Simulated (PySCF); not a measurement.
A molecule has these computed properties:

```
Quantity                                                                                          Value
--------------------------------------------------------------------------------------------  ---------
mean static polarisability (PBE/def2-SVP, PySCF; gas phase, geometry PBE0-D3(BJ)/def2-SVP)    127 bohr³
highest occupied level (PBE/def2-SVP, PySCF; gas phase, geometry PBE0-D3(BJ)/def2-SVP)         -6.26 eV
dipole moment (B3LYP/def2-SVP, PySCF; gas phase, geometry PBE0-D3(BJ)/def2-SVP)                  0.00 D
mean static polarisability (HF/def2-SVP, PySCF; gas phase, geometry PBE0-D3(BJ)/def2-SVP)     114 bohr³
dipole moment (PBE/def2-SVP, PySCF; gas phase, geometry PBE0-D3(BJ)/def2-SVP)                    0.00 D
highest occupied level (B3LYP/def2-SVP, PySCF; gas phase, geometry PBE0-D3(BJ)/def2-SVP)       -6.94 eV
dipole moment (HF/def2-SVP, PySCF; gas phase, geometry PBE0-D3(BJ)/def2-SVP)                     0.00 D
mean static polarisability (B3LYP/def2-SVP, PySCF; gas phase, geometry PBE0-D3(BJ)/def2-SVP)  124 bohr³
orbital gap (PBE/def2-SVP, PySCF; gas phase, geometry PBE0-D3(BJ)/def2-SVP)                     3.69 eV
```

Identify it.
A) C8H4F2S2 (SMILES Fc1csc(-c2sccc2F)c1)
B) C8H6N2O3S (SMILES c1nnc(-c2scc3c2OCCO3)o1)
C) C6MoO6 (SMILES [O+]#[C-]->[Mo](<-[C-]#[O+])(<-[C-]#[O+])(<-[C-]#[O+])(<-[C-]#[O+])<-[C-]#[O+])
D) C9H8OS (SMILES Cc1csc(-c2ccco2)c1)

C, C6MoO6 (SMILES [O+]#[C-]->[Mo](<-[C-]#[O+])(<-[C-]#[O+])(<-[C-]#[O+])(<-[C-]#[O+])<-[C-]#[O+]). The others differ: C9H8OS (SMILES Cc1csc(-c2ccco2)c1) has highest occupied level -4.78 eV (PBE/def2-SVP, PySCF; gas phase, geometry PBE-D3(BJ)/def2-SVP) and orbital gap 3.00 eV (PBE/def2-SVP, PySCF; gas phase, geometry PBE-D3(BJ)/def2-SVP); C8H4F2S2 (SMILES Fc1csc(-c2sccc2F)c1) has orbital gap 2.90 eV (PBE/def2-SVP, PySCF; gas phase, geometry B3LYP-D3(BJ)/def2-SVP) and highest occupied level -5.15 eV (PBE/def2-SVP, PySCF; gas phase, geometry B3LYP-D3(BJ)/def2-SVP); C8H6N2O3S (SMILES c1nnc(-c2scc3c2OCCO3)o1) has orbital gap 3.12 eV (PBE/def2-SVP, PySCF; gas phase, geometry PBE-D3(BJ)/def2-SVP) and highest occupied level -5.31 eV (PBE/def2-SVP, PySCF; gas phase, geometry PBE-D3(BJ)/def2-SVP).
